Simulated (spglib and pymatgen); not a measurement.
An unreduced description of a crystal follows.

```
VS2
1.0
   -0.93220    -3.01306     0.83659
    2.20104    -8.26628   -20.95566
    5.29166    -7.32724   -20.49337
S V
4 2
Direct
  0.83845   0.65622   0.57273
  0.50511   0.32289   0.40607
  0.83845   0.65622   0.20005
  0.50511   0.32289   0.03339
  0.17178   0.98955   0.80306
  0.17178   0.98955   0.30306
```

**Question.** Reduce this cell to its standard setting and name the space group.

**Answer.** Hexagonal, point group 6/mmm, Pearson symbol hP6; the primitive cell holds 6 atoms. Sites, in one of the equivalent choices of origin:

Space group P6₃/mmc (No. 194); a = 3.263 Å, b = 3.263 Å, c = 22.398 Å, α = 90.00°, β = 90.00°, γ = 120.00°

```
atom  site  symmetry       x       y       z
----  ----  --------  ------  ------  ------
V       2a      -3m.  0.0000  0.0000  0.0000
S       4f       3m.  0.6667  0.3333  0.0637
```

Structure: Materials Project mp-557523, relaxed with DFT. (spglib and pymatgen; tolerance 0.01 Å.)
